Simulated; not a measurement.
Ca (bcc (W type)) was relaxed and computed twice (plane waves, PAW), once with LDA and once with r²SCAN.

```
                                                         run 1                                    run 2
--------------------  ----------------------------------------  ---------------------------------------
cell                  a = b = c = 4.2165 Å, α = β = γ = 90.00°  a = b = c = 4.425 Å, α = β = γ = 90.00°
B₀ by P(V) fit (GPa)                                      18.8                                     17.5
```

Which run used which functional?

Run 1 is LDA, run 2 is r²SCAN.

Not the usual ambient phase: Ca, bcc (W type). All cells were relaxed under the symmetry of their starts (and spin orders); stability against distortions was not tested throughout.

Potentials: the earlier of the program's two PAW sets. The files were generated under PBE; for other functionals the program regenerates the frozen cores, and for LDA and PBEsol the local potential too.

The program is a plane-wave DFT code.
